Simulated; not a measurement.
A plane-wave DFT run (scalar-relativistic PAW potentials unless the input names others): input and command.

```yaml
crystal:
  lattice:
    - [4.5439230751, 0.0, 0.0]
    - [-2.2719615376, 3.9351528159, 0.0]
    - [0.0, 0.0, 4.8168092831]
  atoms:
    - { symbol: Re, position: [0.0, 0.0, 0.0] }
    - { symbol: Pd, position: [0.0, 0.0, 0.5] }
    - { symbol: Pd, position: [0.3333333333, 0.6666666667, 0.0] }
    - { symbol: Pd, position: [0.6666666667, 0.3333333333, 0.0] }
basis:
  ecutwfc: 420
kpoints:
  Mp_grid: { grid: [12, 12, 10] }
hamiltonian:
  xc: pbe
scf:
  occupations: { method: gaussian, width: 0.1 }
  max_iter: 50
output:
  forces: true
  eigenvalues: true
  stress: true
```

```bash
dft run input.yaml --threads 1 --pin off --max-ram 2560MiB --backend cpu --events-out ev --progress --plain --runs-dir out
```

Question: What is wrong with this input?

Answer: The program refuses it, because of a misspelt key (the key kpoints.mp_grid typed as Mp_grid). With the key spelt rightly it is accepted.

Abridged log:
```
Error: YAML parse error: error: line 14 column 3: unknown field `Mp_grid`, expected one of mp_grid, list, band_path, initial_grid, further_shifts
  --> <input>:14:3
   |
12 |   ecutwfc: 420
13 | kpoints:
14 |   Mp_grid: { grid: [12, 12, 10] }
   |   ^ unknown field `Mp_grid`, expected one of mp_grid, list, band_path, initial_grid, further_shifts
15 | hamiltonian:
16 |   xc: pbe
   |
```